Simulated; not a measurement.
C in space group Fd-3m (No. 227; C on 8b, C on 32e) at seven volumes, DFT-PBE with PAW potentials, atoms relaxed at each in a fixed cubic cell. One row is withheld.

```csv
V (Å³/atom),P (GPa)
20.341,?
21.012,5.83
21.682,2.71
22.353,0.00
23.023,-2.34
23.694,-4.37
24.365,-6.12
```

Problem. Fit the shown pressures and predict the withheld one.

Solution. Third-order Birch–Murnaghan: P = (3/2)B₀(x^(7/2) − x^(5/2))[1 + (3/4)(B′ − 4)(x − 1)] with x = (V₀/V)^(2/3). Least squares on the six rows gives V₀ = 22.353 Å³/atom, B₀ = 83.77 GPa, B′ = 3.82. At V = 20.341, x = 1.0649 and P = 9.46 GPa. The run itself gave 9.42 GPa.

The start of the workflow was typed in or built on a structure type. It isn't diamond, the usual phase in this space group, but a diamond-like network with a C≡C unit put into each C–C bond. The PBE relaxation kept the symmetry of its start; its stability against distortions is not shown here.

Potentials: the earlier of the program's two PAW sets.
